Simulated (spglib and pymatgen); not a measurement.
CrAgS$_{2}$ in R3m

```cif
data_Ag3Cr3S6
_chemical_formula_sum 'Cr3 Ag3 S6'
_space_group_name_H-M_alt 'R3m :H'
_space_group_IT_number 160
_space_group_name_Hall 'R 3 -2"'
_cell_length_a 3.52975
_cell_length_b 3.52975
_cell_length_c 20.34899
_cell_angle_alpha 90.000
_cell_angle_beta 90.000
_cell_angle_gamma 120.000
loop_
_atom_site_label
_atom_site_type_symbol
_atom_site_symmetry_multiplicity
_atom_site_Wyckoff_symbol
_atom_site_fract_x
_atom_site_fract_y
_atom_site_fract_z
_atom_site_occupancy
Cr1 Cr 3 a 0.00000 0.00000 0.99936 1
Ag1 Ag 3 a 0.00000 0.00000 0.84571 1
S1 S 3 a 0.00000 0.00000 0.26620 1
S2 S 3 a 0.00000 0.00000 0.72733 1
```

Question: How many optical modes are there at Γ, of which symmetry, and which show in IR and Raman spectra?

Answer: Point group 3m, 4 atoms in the primitive cell, 12 modes. Γ = 4A1 + 4E. Acoustic: A1 + E. IR active: 3A1 + 3E. Raman active: 3A1 + 3E. Silent: none. (Labels as in phonopy's character tables, standard setting.)

Coordinates from mp-4182 of the Materials Project (computed, not measured). (spglib and pymatgen; tolerance 0.01 Å.)
